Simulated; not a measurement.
SiGe (P-6m2), relaxed and computed with several functionals (plane waves, PAW).

```tsv
functional	a (Å)	c (Å)	V (Å³/atom)	ΔH_f (eV/atom)	B₀ by P(V) fit (GPa)
PBE	3.595	3.280	18.36	0.42	66.2
r²SCAN	(withheld)	(withheld)	(withheld)	(withheld)	(withheld)
PBEsol	3.556	3.230	17.69	0.35	74.2
```

Q: Fill in the missing entries.

A: 
- r²SCAN, a (Å): 3.615
- r²SCAN, c (Å): 3.194
- r²SCAN, V (Å³/atom): 18.07
- r²SCAN, ΔH_f (eV/atom): 0.56
- r²SCAN, B₀ by P(V) fit (GPa): 75.3

Constructed cells (a structure type filled with these elements, in neither database checked): SiGe, P-6m2 (Ge on 1a, Si on 1f). All cells were relaxed under the symmetry of their starts (and spin orders); stability against distortions was not tested throughout. Scalar-relativistic: spin–orbit coupling is off unless named, which matters more the heavier the elements.

Potentials: the later of the program's two PAW sets.

The program is a plane-wave DFT code.

Formation energies count from the lowest solids of the elements computed at the same level, not from gases.
